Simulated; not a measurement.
A scan (energy against volume; even scaling of the relaxed cell, symmetry kept) gave these values. Calculation: PBEsol (plane waves to 420 eV, PAW, scalar-relativistic).

Bulk modulus at fixed cell shape B₀ (third-order Birch-Murnaghan fit): 141 GPa
Pressure derivative B₀′ (fit): 5.6
Equilibrium volume of the fit: 11.01 Å³/atom

### Question
Of these crystals, all scanned alike, which one is it?
A. AlBiO₃ (space group R3c)
B. AlNi₃ (space group P6_3/mmc)
C. GeAs (space group C2/m)
D. ZnS (space group R3m)

### Answer
A, AlBiO₃ (space group R3c). The others have, for the bulk modulus at fixed cell shape: AlNi3 203 GPa, ZnS 78.7 GPa, GeAs 48.4 GPa

All were relaxed with their symmetry unable to fall. GeAs was built by putting its elements on the sites of a filed structure type; this is the layered monoclinic structure in which GeAs is known. Relaxed AlNi3 ends ferromagnetic. Spin-orbit coupling is left out. This is one of several known forms of ZnS; the measured ambient cells at hand have space group No. 186 or 216. This structure of AlBiO3 comes from the Materials Project and wasn't matched to a measured cell, so whether it has been observed is unchecked. This structure of AlNi3 comes from the Materials Project and wasn't matched to a measured cell, so whether it has been observed is unchecked; the measured ambient cells at hand have space group No. 221. Other magnetic orders were not checked, so this need not be the ground state. (This holds for the magnetic or f-shell members.) With the shape held, the modulus is that of even scaling; a crystal free to change shape is softer.

(Under strain, the slope of the energy per volume gives the stress and its curvature an elastic modulus.)
